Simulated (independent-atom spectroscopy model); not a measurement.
Data sheet for SmCo₅ from an independent-atom model

Density 8.603 g/cm³ (from a cell in the Crystallography Open Database); formula mass 445 g/mol; mass fractions Sm 33.8 %, Co 66.2 %.

**X-ray fluorescence.** Simulated primary fluorescence of a thick homogeneous sample (Sherman equation, xraylib cascade cross sections); no secondary enhancement or detector response. Only a fixed set of main lines is modelled (Kα, Kβ; from Sc Lℓ, Lη, Lα, Lβ1-4,6,15, Lγ1-3; from Gd Mα and Mβ, which are rough), and Siegbahn partners within 80 eV are merged at their weighted mean. Lines under 1 keV or 0.3 % are left out.

Conditions: 15 keV photons, incidence 45°, take-off 45° from the surface.

```tsv
energy (keV)	assignment	relative intensity	depth (μm)
4.993	Sm Lℓ	0.41	2.9
5.633	Sm Lα1,2	12.8	3.6
6.196	Sm Lβ4	1.5	4.3
6.206	Sm Lβ1	9.0	4.3
6.317	Sm Lβ3	2.2	4.4
6.587	Sm Lβ2,15	2.8	4.7
6.925	Co Kα1,2	100.0	3.3
7.183	Sm Lγ1	1.3	3.5
7.482	Sm Lγ2,3	0.65	3.2
7.649	Co Kβ1,3	13.6	3.3
```

The depth is the 1/e sampling depth of each line in this geometry.

**Electron mean free paths.** Calculated: TPP-2M for λ, Dirac partial waves of free atoms for elastic scattering, and the effective attenuation length L = λ(1 − 0.738 ω), ω being the single-scattering albedo. The TPP-2M gap parameter is set to 0, which shortens the paths if the solid is an insulator. Both formulas are extrapolated above 2 keV.

TPP-2M valence count per formula unit: 54; free-electron plasmon energy 29.4 eV.

```
energy (eV)  inelastic λ (nm)  elastic (nm)  transport (nm)  albedo  attenuation length (nm)
        100             0.444         0.262           0.696   0.389                    0.316
        200             0.563         0.326           0.858   0.396                    0.399
        300             0.701         0.393            1.12   0.385                    0.502
       1200              1.82         0.806            4.93   0.270                     1.46
       1260              1.89         0.828            5.25   0.265                     1.52
       1400              2.05         0.878            6.00   0.254                     1.66
       1850              2.54          1.03            8.71   0.226                     2.12
       3000              3.74          1.37            17.1   0.179                     3.24
```

**Photon attenuation.** Computed as the mass-weighted sum of elemental attenuation coefficients from the Elam tables.

| hν (keV) | μ/ρ (cm²/g) | half-value layer (mm) | photo (%) | coherent (%) | incoherent (%) |
| --- | --- | --- | --- | --- | --- |
| 3.22 | 674.1 | 0.00120 | 99.3 | 0.7 | 0.0 |
| 40 | 4.785 | 0.168 | 90.6 | 6.9 | 2.5 |
| 56.4 | 5.418 | 0.149 | 94.2 | 3.5 | 2.3 |
| 64.6 | 3.803 | 0.212 | 92.7 | 4.0 | 3.3 |
| 80 | 2.186 | 0.369 | 89.5 | 4.9 | 5.6 |
| 140.5 | 0.5549 | 1.45 | 72.4 | 7.1 | 20.5 |
| 150 | 0.4809 | 1.68 | 69.4 | 7.3 | 23.3 |
| 200 | 0.2732 | 2.95 | 54.2 | 7.5 | 38.3 |
| 356 | 0.1242 | 6.48 | 24.4 | 5.6 | 70.0 |
| 511 | 0.09116 | 8.84 | 13.2 | 3.8 | 83.1 |
